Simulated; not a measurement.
Relaxed NbC (rock salt):

```
CELL_PARAMETERS angstrom
      0.00000     2.24093     2.24093
      2.24093     0.00000     2.24093
      2.24093     2.24093     0.00000
ATOMIC_POSITIONS crystal
  C  0.00000 0.00000 0.00000
  Nb 0.50000 0.50000 0.50000
```

Scan: atom 1 (C, nearest neighbour Nb at 2.241 Å; its periodic images, 3.2 Å or more away, move with it) is displaced along Cartesian [110], direction (0.707, 0.707, 0.000) in Cartesian axes, by s. The other atoms stay.

Level of theory: r2SCAN (plane waves to 500 eV, PAW, scalar-relativistic). k mesh 14×14×14 (Γ-centred), Fermi-Dirac smearing 0.05 eV. With partly filled bands, energies and forces of such displacements shift with the k mesh and the smearing. F∥ is the force on the atom along that direction. NbC is run without spin polarisation. NbC was relaxed with its symmetry unable to fall.

```tsv
s (Å)	F∥ (eV/Å)
-0.220	2.240
-0.176	1.818
-0.132	1.352
-0.088	0.889
-0.044	0.440
0.000	0.000
0.044	-0.440
0.088	-0.889
0.132	-1.352
0.176	-1.818
0.220	-2.240
```

Q: What is the force constant k = d²E/ds² of this move at s = 0?

A: 9.98 eV/Å². The forces along the line at the two nearest points give (0.440 − (-0.440)) / (2·0.044) = 10.00 eV/Å²; the next pair corrects for the finite step.

Q: With two atoms in the cell this is the zone-centre optical mode. What wavenumber follows?

A: 505 cm⁻¹. Reduced mass μ = 10.64 u; ν̃ = 521.5·√(k/μ) with k = 9.98 eV/Å².

(For displaced atoms, the force is minus the slope of the energy, and its curvature is a force constant, which sets phonon frequencies.)
